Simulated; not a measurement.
Ta₂NTe₂:
```
CELL_PARAMETERS angstrom
      3.44748     0.00000     0.00000
     -1.72374     2.98560     0.00000
      0.00000     0.00000    38.00000
ATOMIC_POSITIONS crystal
  Te 0.33333 0.66667 0.42022
  Ta 0.66667 0.33333 0.47301
  N  0.00000 0.00000 0.50000
  Ta 0.33333 0.66667 0.52699
  Te 0.66667 0.33333 0.57978
```
Free-standing layer in the xy plane with vacuum along z and no interaction between images.

Relaxed with r²SCAN+D4. Special points in fractions of this cell's reciprocal vectors: Γ (0.000, 0.000, 0.000); M (0.500, 0.000, 0.000); K (0.333, 0.333, 0.000).

Question: List the band energies nearest the Fermi level at these points for the unnamed program at the r²SCAN+D4 level (PAW).

Answer: In eV from the Fermi level; about four levels below and three above (degenerate sets whole), none deeper than 8.9 eV; points with the same levels are listed once.

```
k                          below                above
-  -----------------------------  -------------------
Γ        -2.04 -2.04 -0.65 -0.65  0.38 0.47 0.91 0.91
M        -3.38 -3.02 -1.73 -1.57       0.87 0.95 1.92
K  -3.71 -3.71 -0.61 -0.61 -0.54       2.10 2.56 2.56
```

Space group P-3m1 (M2XT2 MXene (fcc sites)-type). The layer was typed in or built on a layer type; whether it exists free-standing was not checked. The cell was relaxed with r²SCAN+D4 under the symmetry of its start; whether a distortion lowers the energy is not shown. The workflow began spin-polarised and lost its moments. Spin–orbit coupling is left out wherever it is not named.

Potentials: the later of the program's two PAW sets.
